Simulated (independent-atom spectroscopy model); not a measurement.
**Neutron scattering length density of NiH₁₂Cl₂O₆**

Material: NiH₁₂Cl₂O₆, density 2.041 g/cm³ (from a DFT-relaxed cell). Computed from tabulated neutron scattering lengths and cross sections; absorption goes as the wavelength, and magnetic scattering is left out.

Wavelength 6 Å, hydrogen as the natural mixture.

```
Scattering length density                                : 1.00 × 10⁻⁶ Å⁻²
Critical q                                               : 0.00710 Å⁻¹
Absorption coefficient                                   : 1.30 cm⁻¹
Incoherent coefficient                                   : 5.06 cm⁻¹
N × coherent cross section (no crystal structure)        : 0.428 cm⁻¹
1/e length, absorption and incoherent                    : 1.57 mm
X-ray scattering length density at Cu Kα (rₑNΣf₁, Henke) : 17.5 × 10⁻⁶ Å⁻²
```
